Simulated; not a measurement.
RbCl:
```
RbCl
1.0
    3.93263     0.00000     0.00000
    0.00000     3.93263     0.00000
    0.00000     0.00000     3.93263
Rb Cl
1 1
Cartesian
  0.00000   0.00000   0.00000
  1.96632   1.96632   1.96632
```

Relaxed with r²SCAN. Special points in fractions of this cell's reciprocal vectors: Γ (0.000, 0.000, 0.000); X (0.000, 0.500, 0.000); M (0.500, 0.500, 0.000); R (0.500, 0.500, 0.500).

List the band energies nearest the valence-band maximum at these points for r²SCAN with spin–orbit coupling in a plane-wave PAW code.

In eV from the valence-band maximum; about four levels below and three above (degenerate sets whole), none deeper than 8.9 eV; points with the same levels are listed once.

```
k                    below                                above
-  -----------------------  -----------------------------------
Γ  -0.05 -0.05 -0.05 -0.05        5.76 5.76 6.79 6.79 6.79 6.79
X  -0.24 -0.24 -0.16 -0.16                  8.18 8.18 8.91 8.91
M    -0.84 -0.84 0.00 0.00                  6.85 6.85 7.64 7.64
R  -1.20 -1.20 -1.20 -1.20  10.21 10.21 10.45 10.45 10.45 10.45
```

Space group Pm-3m (CsCl type). The workflow started from a Materials Project entry (that database holds measured and hypothetical structures alike); the Crystallography Open Database files this formula in space group No. 221, but the cells were not matched. It is not the phase usual at ambient conditions (space group No. 225). Symmetry was held in the r²SCAN relaxation; phonons on a q-mesh show no instability.

Potentials: the later of the program's two PAW sets.
